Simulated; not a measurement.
**Is this WF₅ stable against decomposition?**

The calculation used DFT PBE, scalar-relativistic, plane waves, PAW. Settings: cutoff 420 eV, Γ-centred meshes spaced at most about 0.3 Å⁻¹, and about 0.25 Å⁻¹ or finer for metals (2π included), Gaussian smearing. Spin is collinear in cells that carry moments; the others ran without spin or lost their moments.

Formation energies are uncorrected and refer to the elements' standard structures at the same level (F₂ as a molecule).

These are static total energies at zero pressure. Weakly bound directions are ill-defined at this level, which has no dispersion term (WF5 I4/m, WF6 Pnma). These runs have no spin–orbit coupling, which can matter for W. The magnetic state reached may not be the lowest.

The competitors are the elements and 3 reference phases of this chemical system (from databases or known types: WF2, WF4, WF6), relaxed at the same level; other known phases may be missing.

The candidate was reached from: BiF5 type (I4/m).

```
W F
1.0
    -3.67040    3.67040    2.00390
     3.67040   -3.67040    2.00390
     3.67040    3.67040   -2.00390
W F
1 5
Direct
  0.00000 0.00000 0.00000
  0.75869 0.91719 0.67587
  0.50000 0.50000 0.00000
  0.24131 0.08281 0.32413
  0.91719 0.24131 0.15850
  0.08281 0.75869 0.84150
```

The lowest competing mixture at this composition:

| phase | space group | source | share of atoms | ΔE_f (eV/atom) |
| --- | --- | --- | --- | --- |
| W | - | element | 0.0278 | 0.000 |
| WF6 | Pnma (No. 62) | Materials Project | 0.9722 | -2.724 |

Question: What are the hull's energy here, the candidate's formation energy and its margin?

Answer: The hull lies at -2.648 eV/atom, the weighted sum of the last column. The candidate has -2.499 eV/atom, which is 149 meV/atom above it. The candidate matches no cell in the subsets of the Crystallography Open Database and the Materials Project at hand. It is metastable at best. Whether it is a true minimum wasn't tested by phonons. It carries parallel moments up to 0.4 μB.
